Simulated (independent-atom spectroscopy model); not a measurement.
# X-ray fluorescence of Sr₃CoSb₂O₉

Material: Sr₃CoSb₂O₉, density 5.899 g/cm³ (from a DFT-relaxed cell). Calculated with the Sherman equation for a thick sample under monochromatic light: primary fluorescence only, ideal detector. Only a fixed set of main lines is modelled (Kα, Kβ; from Sc Lℓ, Lη, Lα, Lβ1-4,6,15, Lγ1-3; from Gd Mα and Mβ, which are rough), and Siegbahn partners within 80 eV are merged at their weighted mean. Lines under 1 keV or 0.3 % are left out.

Input settings:

```yaml
task: "xrf"
elements: ["Sr", "Co", "Sb", "O"]
counts: [3, 1, 2, 9]
density: 5.899   # g/cm^3
photon_energy: 12.0   # keV
incidence_angle: 90   # deg
take_off_angle: 30   # deg
```

Conditions: 12 keV photons, incidence 90°, take-off 30° from the surface.

| energy (keV) | assignment | relative intensity | depth (μm) |
| --- | --- | --- | --- |
| 1.806 | Sr Lα1,2 | 0.95 | 0.57 |
| 1.872 | Sr Lβ1 | 0.50 | 0.62 |
| 3.188 | Sb Lℓ | 0.36 | 1.1 |
| 3.604 | Sb Lα1,2 | 13.0 | 1.5 |
| 3.844 | Sb Lβ1 | 8.0 | 1.7 |
| 3.915 | Sb Lβ3,4 | 4.5 | 1.8 |
| 4.101 | Sb Lβ2,15 | 2.2 | 2.0 |
| 4.349 | Sb Lγ1 | 0.93 | 1.5 |
| 4.600 | Sb Lγ2,3 | 0.77 | 1.5 |
| 6.925 | Co Kα1,2 | 100.0 | 3.7 |
| 7.649 | Co Kβ1,3 | 17.0 | 4.6 |

The depth is the 1/e sampling depth of each line in this geometry.

No peak is listed for O: its lines are not excited, lie outside the range or fall under the cut.
